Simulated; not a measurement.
Input and command of a plane-wave DFT calculation:

```yaml
crystal:
  lattice:
    - [3.8105643325, 0.0, 0.0]
    - [0.0, 3.8105643325, 0.0]
    - [0.0, 0.0, 3.8105643325]
  atoms:
    - { symbol: Cd, position: [0.0, 0.0, 0.0] }
    - { symbol: C, position: [0.5, 0.5, 0.5] }
    - { symbol: O, position: [0.0, 0.5, 0.5] }
    - { symbol: O, position: [0.5, 0.0, 0.5] }
    - { symbol: O, position: [0.5, 0.5, 0.0] }
basis:
  ecutwfc: 420
kpoints:
  mp_grid: { grid: [6, 6, 6] }
hamiltonian:
  xc: pbe
scf:
  occupations: { method: gaussian, width: 0.1 }
  lower_state_search: "off"
output:
  forces: true
  stress: true
  eigenvalues: true
```

```bash
dft run input.yaml --threads 1 --pin off --max-ram 2560MiB --backend cpu --events-out ev --progress --plain --runs-dir out
```

Processor: Arm Neoverse V1, 1 thread, on a host shared with other jobs.

**Question.** How long does it run, and how much memory does it take?

**Answer.** About 1.7 s on 1 thread of Arm Neoverse V1 (shared host), peak memory 0.3 GiB. It solves 26 bands at 20 k points (the mesh reduced by the symmetry that the task leaves, which can be less than the crystal's) with about 1045 plane waves, in 6 SCF iterations.
